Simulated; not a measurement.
CdGa$_{2}$Te$_{4}$:
```
CdGa2Te4
1.0
   -3.11080     3.11080     5.93735
    3.11080    -3.11080     5.93735
    3.11080     3.11080    -5.93735
Cd Ga Te
1 2 4
Cartesian
  0.00000   0.00000   0.00000
  3.11080   0.00000   2.96867
  0.00000   0.00000   5.93735
  4.52100   1.58851  -1.63044
  1.58851   1.70060   1.63044
 -1.41020   1.52229   4.30691
  1.52229   1.41020   7.56778
```

Relaxed with r²SCAN. Special points in fractions of this cell's reciprocal vectors: Γ (0.000, 0.000, 0.000); X (0.000, 0.000, 0.500); P (0.250, 0.250, 0.250); N (0.000, 0.500, 0.000); M (0.500, 0.500, -0.500); S (0.319, 0.681, -0.319); S0 (-0.319, 0.319, 0.319); R (-0.137, 0.137, 0.500); G (0.500, 0.500, -0.137).

Q: List the band energies nearest the valence-band maximum at these points for the unnamed program at the r²SCAN level (PAW).

A: In eV from the valence-band maximum; about four levels below and three above (degenerate sets whole), none deeper than 8.9 eV; points with the same levels are listed once.

```json
[
 {"k": "Γ", "below": "-1.78 -1.78 -0.11 0.00 0.00", "above": "1.60 2.24 2.74"},
 {"k": "X", "below": "-0.95 -0.72 -0.50 -0.41", "above": "1.68 1.87 3.27"},
 {"k": "P", "below": "-0.92 -0.91 -0.67 -0.63", "above": "2.11 2.35 2.72"},
 {"k": "N", "below": "-1.56 -1.16 -1.02 -0.44", "above": "2.67 2.92 3.82"},
 {"k": "M", "below": "-1.35 -1.35 -0.88 -0.88", "above": "1.73 1.84 2.75 2.75"},
 {"k": "S", "below": "-1.51 -1.42 -0.67 -0.47", "above": "2.15 2.80 3.31"},
 {"k": "R", "below": "-1.03 -0.78 -0.72 -0.54", "above": "1.98 2.18 3.48"}
]
```

Space group I-4. The workflow started from a Materials Project entry (that database holds measured and hypothetical structures alike); the Crystallography Open Database files this formula in space group No. 82, but the cells were not matched. Whether it is the stable phase at ambient conditions was not checked. The cell was relaxed with r²SCAN under the symmetry of its start; whether a distortion lowers the energy is not shown. Scalar-relativistic: spin–orbit coupling is off unless named, which matters more the heavier the elements.

Potentials: the earlier of the program's two PAW sets.
